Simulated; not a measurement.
Al2Te3:
```
CELL_PARAMETERS angstrom
      4.08747     0.00000     0.00000
     -2.04373     3.53985     0.00000
      0.00000     0.00000    40.00000
ATOMIC_POSITIONS crystal
  Te 0.66667 0.33333 0.41454
  Al 0.00000 0.00000 0.44555
  Te 0.00000 0.00000 0.50900
  Al 0.33333 0.66667 0.55138
  Te 0.66667 0.33333 0.58546
```
The layer is periodic in x and y and isolated along z.

Relaxed with r²SCAN+D4. The unnamed program at the r²SCAN+D4 level (PAW) gives a gap of 1.22 eV.

**Question.** What gap does HSE06 give on the same cell (PAW)?

**Answer.** 1.49 eV, 0.27 eV more. The hybrid was solved on a coarser mesh and at special points; its gap is the smallest among all of these.

```json
[
 {"k": "Γ", "v1 r²SCAN+D4": "-0.19", "c1 r²SCAN+D4": "1.88", "v1 HSE06": "[?]", "c1 HSE06": "[?]"},
 {"k": "M", "v1 r²SCAN+D4": "-0.43", "c1 r²SCAN+D4": "1.22", "v1 HSE06": "-0.45", "c1 HSE06": "1.49"},
 {"k": "K", "v1 r²SCAN+D4": "-0.53", "c1 r²SCAN+D4": "1.66", "v1 HSE06": "[?]", "c1 HSE06": "[?]"}
]
```

**Question.** Top valence (v1) and lowest conduction level (c1) in eV from each method's valence maximum (which need not be a listed point): supply the withheld HSE06 values.

**Answer.** 
- K, v1 HSE06: -0.58
- K, c1 HSE06: 1.98
- Γ, v1 HSE06: -0.22
- Γ, c1 HSE06: 2.08

Cost on shared cores: the r²SCAN+D4 run (SCF on a 12×12×1 mesh, then bands and DOS) very roughly 10 core-minutes, the HSE06 run (SCF on 6×6×1, then a few points) roughly 27 core-minutes; the tasks are unlike.

Space group P3m1 (polar In2Se3 (zinc-blende-like)-type). The layer was typed in or built on a layer type; whether it exists free-standing was not checked. The r²SCAN+D4 relaxation kept the symmetry of its start; its stability against distortions is not shown here. Spin–orbit coupling is left out wherever it is not named.

Potentials: the later of the program's two PAW sets.
